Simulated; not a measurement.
Total density of states per atom from PBEsol (plane waves, PAW), in 0.25 eV bins, energy from the Fermi level:

```json
[
 {"E (eV)": "-7.85", "states/eV/atom": "0.44"},
 {"E (eV)": "-7.60", "states/eV/atom": "0.41"},
 {"E (eV)": "-7.35", "states/eV/atom": "0.47"},
 {"E (eV)": "-7.10", "states/eV/atom": "0.55"},
 {"E (eV)": "-6.85", "states/eV/atom": "0.47"},
 {"E (eV)": "-6.60", "states/eV/atom": "0.94"},
 {"E (eV)": "-6.35", "states/eV/atom": "1.24"},
 {"E (eV)": "-6.10", "states/eV/atom": "0.74"},
 {"E (eV)": "-5.85", "states/eV/atom": "1.31"},
 {"E (eV)": "-5.60", "states/eV/atom": "0.60"},
 {"E (eV)": "-5.35", "states/eV/atom": "0.41"},
 {"E (eV)": "-5.10", "states/eV/atom": "0.41"},
 {"E (eV)": "-4.85", "states/eV/atom": "0.50"},
 {"E (eV)": "-4.60", "states/eV/atom": "0.62"},
 {"E (eV)": "-4.35", "states/eV/atom": "1.18"},
 {"E (eV)": "-4.10", "states/eV/atom": "0.80"},
 {"E (eV)": "-3.85", "states/eV/atom": "0.64"},
 {"E (eV)": "-3.60", "states/eV/atom": "0.56"},
 {"E (eV)": "-3.35", "states/eV/atom": "0.35"},
 {"E (eV)": "-3.10", "states/eV/atom": "0.29"},
 {"E (eV)": "-2.85", "states/eV/atom": "0.27"},
 {"E (eV)": "-2.60", "states/eV/atom": "0.32"},
 {"E (eV)": "-2.35", "states/eV/atom": "0.44"},
 {"E (eV)": "-2.10", "states/eV/atom": "0.62"},
 {"E (eV)": "-1.85", "states/eV/atom": "0.57"},
 {"E (eV)": "-1.60", "states/eV/atom": "0.41"},
 {"E (eV)": "-1.35", "states/eV/atom": "0.40"},
 {"E (eV)": "-1.10", "states/eV/atom": "0.44"},
 {"E (eV)": "-0.85", "states/eV/atom": "0.46"},
 {"E (eV)": "-0.60", "states/eV/atom": "0.56"},
 {"E (eV)": "-0.35", "states/eV/atom": "0.58"},
 {"E (eV)": "-0.10", "states/eV/atom": "0.61"},
 {"E (eV)": "0.15", "states/eV/atom": "0.69"},
 {"E (eV)": "0.40", "states/eV/atom": "0.63"},
 {"E (eV)": "0.65", "states/eV/atom": "0.53"},
 {"E (eV)": "0.90", "states/eV/atom": "0.51"},
 {"E (eV)": "1.15", "states/eV/atom": "0.45"},
 {"E (eV)": "1.40", "states/eV/atom": "0.53"},
 {"E (eV)": "1.65", "states/eV/atom": "0.90"},
 {"E (eV)": "1.90", "states/eV/atom": "0.81"},
 {"E (eV)": "2.15", "states/eV/atom": "0.69"},
 {"E (eV)": "2.40", "states/eV/atom": "0.42"},
 {"E (eV)": "2.65", "states/eV/atom": "0.43"},
 {"E (eV)": "2.90", "states/eV/atom": "0.51"},
 {"E (eV)": "3.15", "states/eV/atom": "0.65"},
 {"E (eV)": "3.40", "states/eV/atom": "0.48"},
 {"E (eV)": "3.65", "states/eV/atom": "0.40"},
 {"E (eV)": "3.90", "states/eV/atom": "0.35"},
 {"E (eV)": "4.15", "states/eV/atom": "0.29"},
 {"E (eV)": "4.40", "states/eV/atom": "0.25"},
 {"E (eV)": "4.65", "states/eV/atom": "0.21"}
]
```

Problem. Pick the material that matches.
A) SnGe, P-6m2 (Sn on 1a, Ge on 1f)
B) IrC, P-6m2 (Ir on 1a, C on 1d)
C) SiBCN, R3m (B on 3a, N on 3a, Si on 3a, C on 3a)
D) TiC, CsCl type

Solution. B, IrC, P-6m2 (Ir on 1a, C on 1d). Within 0.5 eV of the Fermi level: Ir 5d 61 %, C 2p 26 %, C 2s 8 %. Projections are on Löwdin-orthogonalised atomic valence shells; empty p or d shells of many metals are not among them.

The start of the workflow was typed in or built on a structure type; neither database checked (COD, Materials Project) lists it. Whether it is the stable phase at ambient conditions was not checked. Symmetry was held in the PBEsol relaxation. At this level the phase is dynamically unstable (imaginary phonons). No spin polarisation was allowed. Its formation energy is positive at this level, so the cell may be metastable or incomplete. Scalar-relativistic: spin–orbit coupling is off unless named, which matters more the heavier the elements.

Potentials: the earlier of the program's two PAW sets. The files were generated under PBE; for other functionals the program regenerates the frozen cores, and for LDA and PBEsol the local potential too.
